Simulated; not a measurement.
The relaxed structure here is a generated cell of TaS2: the first start was made by placing the elements on the sites of a structure type, and the end was not matched to a known phase here, so it may be hypothetical. Known forms of TaS2 include space group No. 164.

One stationary structure of TaS2. Space group Pmn2₁ (No. 31). All values below come from PBEsol (plane waves to 420 eV, PAW, scalar-relativistic).

Space group Pmn2₁ (No. 31); a = 3.2376 Å, b = 7.0808 Å, c = 8.7106 Å, α = β = γ = 90.00°

```csv
atom,site,symmetry,x,y,z
Ta,2a,m..,0.0000,0.6243,0.3984
Ta,2a,m..,0.0000,0.9252,0.0778
S,2a,m..,0.0000,0.2759,0.0920
S,2a,m..,0.0000,0.9846,0.3712
S,2a,m..,0.0000,0.3197,0.6772
S,2a,m..,0.5000,0.3605,0.3907
```

For TaS2, the volume per atom comes out as 16.64 Å³, the band gap is zero (metallic) and the density of states at the Fermi level comes out as about 0.43 states/eV/atom (0.05 eV Fermi–Dirac broadening, 12×6×5 k-mesh). The shortest distances is S–Ta 2.44 Å; S–S 2.93 Å; Ta–Ta 3.24 Å and the k-mesh comes out as 12×6×5.

Band energies at high-symmetry points (eV from the Fermi level; labels of this space group; no spin-orbit coupling), from −5 eV up to 2.3 eV:

```json
[
 {"point": "Γ", "energies": "-4.91 -4.40 -4.10 -4.00 -3.89 -3.65 -3.40 -3.29 -2.72 -2.66 -2.58 -2.55 -2.34 -1.83 -1.21 -1.12 -0.85 -0.75 -0.28 -0.22 0.32 0.84 1.09 1.63 1.70 1.79 1.85 1.89 1.97"},
 {"point": "X", "energies": "-4.82 -4.82 -4.47 -4.47 -3.88 -3.88 -3.71 -3.71 -3.13 -3.13 -2.44 -2.44 -2.13 -2.13 0.05 0.05 0.77 0.77 1.86 1.86 1.96 1.96"},
 {"point": "S", "energies": "-4.68 -4.68 -3.80 -3.80 -3.47 -3.47 -2.84 -2.84 -2.13 -2.13 -1.58 -1.58 -0.51 -0.51 0.81 0.81 1.28 1.28"},
 {"point": "Y", "energies": "-4.10 -3.92 -3.86 -3.81 -3.34 -3.30 -3.21 -2.79 -2.68 -2.66 -2.16 -2.05 -1.84 -1.52 -1.49 -1.32 -0.80 -0.77 -0.17 0.08 0.71 1.03 1.39 1.87 1.90 2.18 2.18 2.23"},
 {"point": "Z", "energies": "-4.01 -4.01 -3.80 -3.80 -3.16 -3.16 -3.13 -3.13 -2.61 -2.61 -2.50 -2.50 -1.86 -1.86 -1.51 -1.51 -0.49 -0.49 0.37 0.37 1.03 1.03 1.36 1.36 1.55 1.55"},
 {"point": "U", "energies": "-4.89 -4.89 -4.66 -4.66 -3.78 -3.78 -3.43 -3.43 -3.22 -3.22 -2.59 -2.59 -2.02 -2.02 0.09 0.09 0.29 0.29 1.68 1.68"},
 {"point": "R", "energies": "-4.73 -4.73 -4.37 -4.37 -4.21 -4.21 -3.42 -3.42 -2.72 -2.72 -2.34 -2.34 -1.82 -1.82 -0.24 -0.24 0.57 0.57 1.29 1.29 2.13 2.13"},
 {"point": "T", "energies": "-4.75 -4.75 -4.19 -4.19 -4.00 -4.00 -3.40 -3.40 -3.30 -3.30 -2.33 -2.33 -2.21 -2.21 -1.56 -1.56 -1.39 -1.39 -0.93 -0.93 0.14 0.14 0.78 0.78 0.92 0.92 1.94 1.94"}
]
```

No spin polarisation in the result.

The run could not lose the symmetry of its start, so the end can be a saddle point.

It was reached from a disturbed copy of a Pnma (No. 62) cell, against which it lies -0.09 eV/atom.
